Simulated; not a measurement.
One structure type, 3 elements: Rb2TiSi3O9, Rb2Si3SnO9, Rb2ThSi3O9

The numbers come from a DFT calculation (r2SCAN, plane waves and PAW, scalar-relativistic, 500 eV cutoff). The cells come from the COD and the Materials Project (computed, not necessarily observed phases), with the atoms as given or relaxed (PBE, cell held). Calculated pressures reach 5 GPa in size and forces 0.5 eV/Å in them. Spin–orbit coupling is left out, which moves gradients at and beside heavy atoms (Th) by some per cent and at some sites by far more. All compounds take space group P6_3/m with the same Wyckoff sites and nearly the same cell shape, and differ in the element M (Ti, Sn, Th). Sites are named by their Wyckoff letter. V_zz in 10²¹ V/m².

| M | compound | source | cell edges (Å) | first shell of Rb on f | Rb on f: V_zz (η) | O on h: V_zz (η) | Si on h: V_zz (η) |
| --- | --- | --- | --- | --- | --- | --- | --- |
| Ti | Rb2TiSi3O9 | MP | 7.002, 10.104 | 12 O at 3.01–3.49 Å; also 1 Rb at 3.84 Å | ? | ? | ? |
| Sn | Rb2Si3SnO9 | MP | 7.098, 10.198 | 12 O at 2.98–3.52 Å; also 1 Rb at 3.86 Å | 6.53 (0.00) | 8.28 (0.40) | 3.28 (0.82) |
| Th | Rb2ThSi3O9 | COD, relaxed | 7.306, 10.604 | 12 O at 2.94–3.60 Å | 6.19 (0.00) | 7.79 (0.41) | 3.04 (0.95) |

(1) Estimate the values withheld for Rb2TiSi3O9.

Answers

(1) Rb on f: 5.98 (0.00); O on h: 8.15 (0.39); Si on h: 3.39 (0.90). Where η is near 1 the sign of V_zz means little.

Time and hardware: 3 timed runs behind this (inputs of 30 atoms) took 64 to 90 s of wall time each, on one thread of Arm Neoverse V2 or Intel Xeon Platinum 8488C (Sapphire Rapids). Launch command of the longest: `dft run input.yaml --threads 1 --pin off --max-ram 2560MiB --backend cpu --events-out ev --progress --plain --runs-dir out`. The hosts were shared, so the times are rough. The program was a development build.
